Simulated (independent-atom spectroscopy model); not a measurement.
**Angle-resolved photoemission from 0.6 nm In on SrTiO₃**

Simulated: angle-resolved photoelectron peak ratio of a uniform film on a substrate, with effective attenuation lengths from TPP-2M inelastic mean free paths (nominal band gaps) corrected for elastic scattering by the single-scattering albedo, Dirac-Hartree-Slater cross sections, magic-angle geometry in the dipole approximation. Angles are from the surface normal. Film In (6.48 g/cm³) on SrTiO₃ (5.12 g/cm³), photon energy 1486.7 eV, peaks In 3d5/2 (film) and O 1s (substrate).

Attenuation lengths: 2.07 nm for the film peak in the film, 1.92 nm for the substrate peak in the film and 1.58 nm in the substrate.

The ratio is R = R∞·[1 − exp(−d/(L_f cos θ))]/exp(−d/(L_s cos θ)), with L_f and L_s the first two lengths and R∞ = 3.964 the ratio of the bulk signals, which holds the third.

| emission angle (°) | film/substrate ratio |
| --- | --- |
| 0 | 1.36 |
| 10 | 1.39 |
| 20 | 1.47 |
| 30 | 1.62 |
| 40 | 1.88 |
| 45 | 2.07 |
| 50 | 2.34 |
| 55 | 2.71 |
